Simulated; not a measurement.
Q: Each is relaxed and computed with DFT-r²SCAN with PAW potentials. Which is the only metal?
A) Zr3Si2, P4/mbm (Zr on 4h, Zr on 2a, Si on 4g)
B) SiO2, P3_121 (Si on 3a, O on 6c)
C) HfSiO4, I4_1/amd (Hf on 4a, Si on 4b, O on 16h)
D) SiC, 6H polytype

A: A, Zr3Si2, P4/mbm (Zr on 4h, Zr on 2a, Si on 4g). Zr3Si2: metal; SiC: gap 2.38 eV (indirect); SiO2: gap 6.60 eV (indirect); HfSiO4: gap 6.00 eV (indirect). Standing as an ambient phase not checked: Zr3Si2, P4/mbm (Zr on 4h, Zr on 2a, Si on 4g). All cells were relaxed under the symmetry of their starts (and spin orders); stability against distortions was not tested throughout. Rows with no word on spin ran without spin polarisation. Spin–orbit coupling is left out wherever it is not named.

Potentials: the earlier of the program's two PAW sets.
